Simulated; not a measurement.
## Is this Cd2Hg3Te5 stable against decomposition?

Level of theory: DFT PBE, scalar-relativistic, plane waves, PAW. Settings: cutoff 420 eV, Γ-centred meshes spaced at most about 0.3 Å⁻¹, and about 0.25 Å⁻¹ or finer for metals (2π included), Gaussian smearing. No spin polarisation.

Energies over the elements count from the elements' standard structures at the same level, with no fitted energy shifts. The references include crystalline Hg.

These are static total energies at zero pressure. These runs have no spin–orbit coupling, which can matter for Hg and Te. The reference form of Te is held partly by dispersion forces, which this level lacks.

The competitors are the elements and 10 reference phases of this chemical system (from databases or known types, among them Cd2Hg, Cd3Hg, CdHg, CdHg2, CdHg3, CdHgTe2, CdTe, CdTe2), relaxed at the same level; other known phases may be missing.

The candidate was reached from: Cd and Hg ordered on rock salt sites.

```yaml
crystal:
  lattice:
    - [-2.16496, 2.16496, 15.45604]
    - [2.16496, -2.16496, 15.45604]
    - [2.16496, 2.16496, -15.45604]
  atoms:
    - { symbol: Cd, position: [0.90035, 0.90035, 0.00000] }
    - { symbol: Cd, position: [0.09965, 0.09965, 0.00000] }
    - { symbol: Hg, position: [0.50000, 0.50000, 0.00000] }
    - { symbol: Hg, position: [0.69873, 0.69873, 0.00000] }
    - { symbol: Hg, position: [0.30127, 0.30127, 0.00000] }
    - { symbol: Te, position: [0.00000, 0.00000, 0.00000] }
    - { symbol: Te, position: [0.59650, 0.59650, 0.00000] }
    - { symbol: Te, position: [0.19699, 0.19699, 0.00000] }
    - { symbol: Te, position: [0.80301, 0.80301, 0.00000] }
    - { symbol: Te, position: [0.40350, 0.40350, 0.00000] }
```

Q: Where does it stand against these competitors?

A: Not stable. Its formation energy is -0.128 eV/atom. The lowest competing mixture at this composition is this:

| phase | space group | source | share of atoms | ΔE_f (eV/atom) |
| --- | --- | --- | --- | --- |
| CdTe | F-43m (No. 216) | COD | 0.4000 | -0.464 |
| HgTe | F-43m (No. 216) | Materials Project | 0.6000 | -0.175 |

The mixture lies at -0.291 eV/atom, and the candidate lies 163 meV/atom above it. The candidate matches no cell in the subsets of the Crystallography Open Database and the Materials Project at hand. It is metastable at best. Whether it is a true minimum wasn't tested by phonons.
